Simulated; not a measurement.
An input for a plane-wave PAW code:

```yaml
crystal:
  lattice:
    - [1.8511730167, 1.0687752395, 6.7204644543]
    - [-1.8511730167, 1.0687752395, 6.7204644543]
    - [0.0, -2.1375504791, 6.7204644543]
  atoms:
    - { symbol: Na, position: [0.5, 0.5, 0.5] }
    - { symbol: Ac, position: [0.0, 0.0, 0.0] }
    - { symbol: O, position: [0.2667, 0.2667, 0.2667] }
    - { symbol: O, position: [0.7333, 0.7333, 0.7333] }
basis:
  ecutwfc: 600
  ecutrho_ratio: 5
kpoints:
  mp_grid: { grid: [6, 6, 6] }
hamiltonian:
  xc: pbe
scf:
  occupations: { method: gaussian, width: 0.05 }
output:
  forces: true
  stress: true
  eigenvalues: true
relax:
  f_tol: 0.04
  max_steps: 40
  cell: { stress_tol: 0.4, fix: [volume] }
```

This is a trial structure made by placing the elements on a prototype's sites, so it needn't be the stable form.

Problem. What will the run give?

Solution. Energy lowered by 80.8 meV/atom, pressure -4.1 GPa, gap on the mesh 2.46 eV (PBE, scalar-relativistic).

What the program printed, in part:

```
Pseudopotentials: kind: paw
Pseudopotential: Na, paw, valence charge 9, recommended cutoff 420 eV (normal), Na.paw
Pseudopotential: Ac, paw, valence charge 21, recommended cutoff 590 eV (normal), Ac.paw
Pseudopotential: O, paw, valence charge 6, recommended cutoff 420 eV (normal), O.paw
Crystal: 4 atoms, lattice volume = 79.778 Å³
Basis set: ecut = 600 eV, 2649 PW (Γ), FFT grids on a1−a3, a2−a3, a3, exchange–correlation on 72×72×128 points (8 copies of the dense FFT grid, shifted against one another)
Bands: 26, of which v1, the nominal top of the filled ones, is band 21 counted from 1 (20 counted from 0)
Symmetry: 12 space group operations
Space group: R-3m (ITA 166), of the structure as read, at distance tolerance 4.3e-5 Å
k-points: 32 of 216
Initial density: superposition of atomic densities (chi_scale 0.1, normalization cell, long waves kept (reshape's long-wave potential 0.01 eV rms))
Initial wavefunctions: pseudopotential atomic-orbital guess
Functional: x = pbe(κ = 0.804, μ = 0.21951), c = pbe(β = 0.06672)
```

```
SCF iter   1: F=—  HF=-18663.223444 eV  |F-HF|=—  |Δ(HF+E_count)|=         —  Δρ=1.03e-1  dr2=1.17e1
SCF iter   2: F=—  HF=-18660.716379 eV  |F-HF|=—  |Δ(HF+E_count)|=    2.51e0  Δρ=2.59e-2  dr2=9.66e-1
SCF iter   3: F=—  HF=-18660.542438 eV  |F-HF|=—  |Δ(HF+E_count)|=   1.74e-1  Δρ=1.35e-2  dr2=2.74e-1
SCF iter   4: F=—  HF=-18660.516596 eV  |F-HF|=—  |Δ(HF+E_count)|=   2.58e-2  Δρ=2.65e-3  dr2=8.91e-3
SCF iter   5: F=—  HF=-18660.522956 eV  |F-HF|=—  |Δ(HF+E_count)|=   6.36e-3  Δρ=1.03e-3  dr2=9.69e-4
SCF iter   6: F=—  HF=-18660.523552 eV  |F-HF|=—  |Δ(HF+E_count)|=   5.96e-4  Δρ=2.96e-4  dr2=9.43e-5
SCF iter   7: F=—  HF=-18660.523766 eV  |F-HF|=—  |Δ(HF+E_count)|=   2.14e-4  Δρ=7.54e-5  dr2=6.70e-6
SCF iter   8: F=—  HF=-18660.523771 eV  |F-HF|=—  |Δ(HF+E_count)|=   4.52e-6  Δρ=2.34e-5  dr2=6.55e-7
SCF iter   9: F=-18660.523771 eV  HF=-18660.523771 eV  |F-HF|=1.29e-8  |Δ(HF+E_count)|=   2.81e-7  Δρ=3.65e-6  dr2=1.29e-8
SCF 1 converged in 9 iterations: F = -18660.523771 eV  dr2 = 1.29e-8
...
SCF 2 converged in 6 iterations: F = -18660.771074 eV  dr2 = 4.05e-8
SCF 3 converged in 6 iterations: F = -18660.841841 eV  dr2 = 6.32e-8
SCF 4 converged in 5 iterations: F = -18660.846216 eV  dr2 = 2.74e-7
SCF 5 converged in 5 iterations: F = -18660.846779 eV  dr2 = 1.69e-8
...
SCF iter   3: F=—  HF=-18660.846962 eV  |F-HF|=—  |Δ(HF+E_count)|=   1.83e-4  Δρ=2.44e-5  dr2=1.98e-7
SCF iter   4: F=—  HF=-18660.846968 eV  |F-HF|=—  |Δ(HF+E_count)|=   6.07e-6  Δρ=2.75e-6  dr2=3.41e-9
SCF iter   5: F=-18660.846968 eV  HF=-18660.846968 eV  |F-HF|=5.09e-10  |Δ(HF+E_count)|=   1.26e-8  Δρ=8.83e-7  dr2=7.12e-10
SCF 6 converged in 5 iterations: F = -18660.846968 eV  dr2 = 7.12e-10
```

```
SCF converged after 5 iterations
Free energy (F): -18660.846968 eV
E sigma→0 (E₀):  -18660.846968 eV
Fermi energy:    8.333807 eV
--- Forces (eV/Å), atoms counted from 1 ---
  atom   1  Na     0.00000000     0.00000000     0.00000000
  atom   2  Ac     0.00000000     0.00000000     0.00000000
  atom   3  O      0.00000000     0.00000000     0.00074052
  atom   4  O      0.00000000     0.00000000    -0.00074052
--- Stress (GPa, compression-positive) ---
       -4.088459       0.000000       0.000000
        0.000000      -4.088459       0.000000
        0.000000       0.000000      -4.113414
  P = ⅓ Tr σ = -4.0968 GPa (-40.968 kbar)
--- Relaxed structure (5 steps of the walk, 5 accepted, 1 SCFs on fresh bases) ---
  F+E_penalty+E_count = -18660.84696774 eV   max|allowed force component| = 7.405e-4 eV/Å   (the final SCF, on the basis selected at the relaxed cell)
  cell:  # Å, volume = 79.7781 Å³
    - [1.94457, 1.12270, 6.09038]
    - [-1.94457, 1.12270, 6.09038]
    - [0.00000, -2.24540, 6.09038]
  atoms:
    - { symbol: Na, position: [0.50000, 0.50000, 0.5] }
    - { symbol: Ac, position: [0.00000, 0.00000, 0.00000] }
    - { symbol: O, position: [0.26486, 0.26486, 0.26486] }
    - { symbol: O, position: [0.73514, 0.73514, 0.73514] }
```

It took about 110 core-seconds on a shared host.

Total energies depend on the potentials used, so only differences within one code and one set of settings carry meaning.

Kohn–Sham gaps of semilocal functionals lie under measured ones, often by a third or more. For elements this heavy, spin–orbit coupling would shift levels and gaps; it isn't included here.
